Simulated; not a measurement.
Zn3InGaO6:
```yaml
crystal:
  lattice:
    - [1.64400, 0.94916, 13.79776]
    - [-1.64400, 0.94916, 13.79776]
    - [0.00000, -1.89833, 13.79776]
  atoms:
    - { symbol: Zn, position: [0.26111, 0.26111, 0.26111] }
    - { symbol: Zn, position: [0.74138, 0.74138, 0.74138] }
    - { symbol: Zn, position: [0.86566, 0.86566, 0.86566] }
    - { symbol: In, position: [0.00124, 0.00124, 0.00124] }
    - { symbol: Ga, position: [0.13688, 0.13688, 0.13688] }
    - { symbol: O, position: [0.91328, 0.91328, 0.91328] }
    - { symbol: O, position: [0.08949, 0.08949, 0.08949] }
    - { symbol: O, position: [0.18452, 0.18452, 0.18452] }
    - { symbol: O, position: [0.80376, 0.80376, 0.80376] }
    - { symbol: O, position: [0.69420, 0.69420, 0.69420] }
    - { symbol: O, position: [0.30851, 0.30851, 0.30851] }
```

Relaxed with r²SCAN. Special points in fractions of this cell's reciprocal vectors: Γ (0.000, 0.000, 0.000); T (0.500, 0.500, 0.500); H2 (0.830, 0.170, 0.500); H0 (0.500, -0.170, 0.170); L (0.500, 0.000, 0.000); S0 (0.335, -0.335, 0.000); S2 (0.665, 0.000, 0.335); F (0.500, 0.000, 0.500).

List the band energies nearest the valence-band maximum at these points for r²SCAN (plane waves, PAW).

In eV from the valence-band maximum; about four levels below and three above (degenerate sets whole), none deeper than 8.9 eV; points with the same levels are listed once.

```tsv
k	below	above
Γ	-0.29 -0.29 0.00 0.00	1.56 3.45 3.63
T	-0.28 -0.28 0.00 0.00	2.20 2.35 4.51
H2	-1.25 -1.11 -0.95 -0.60	7.27 8.21 8.46
L	-1.02 -0.96 -0.74 -0.54	5.94 6.19 6.56
F	-1.07 -1.07 -0.64 -0.53	5.99 6.14 6.59
```

Space group R3m. The first step of the workflow began from a Materials Project structure, measured or hypothetical; the Crystallography Open Database copy checked does not list it. Whether it is the stable phase at ambient conditions was not checked. The cell was relaxed with r²SCAN under the symmetry of its start; whether a distortion lowers the energy is not shown. Spin–orbit coupling is left out wherever it is not named.

Potentials: the later of the program's two PAW sets.
